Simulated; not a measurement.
HfV$_{2}$, in the lowest of the structures calculated here: Fd-3m, origin choice 1 (No. 227), cF24, cubic Laves (MgCu2 type); a = b = c = 7.2195 Å, α = β = γ = 90.00°; Hf 8a (0.000, 0.000, 0.000); V 16d (0.625, 0.625, 0.625). These are PBEsol (plane waves to 420 eV, PAW, scalar-relativistic) values and carry that method's errors. Element references, the lowest calculated here: Hf (P6₃/mmc), V (Im-3m).

**Question.** Predict the formation energy of this Fd-3m form of HfV2 from the elements from PBEsol.

**Answer.** 0.03 eV/atom.

The formation energy is positive, so at this level this form is unstable against Hf and V. These are static energies, without the effects of temperature. Values are rounded to 0.01 eV/atom. Spin-orbit coupling is missing from these energies, which matters for elements this heavy. The compounds carry no spin polarisation.
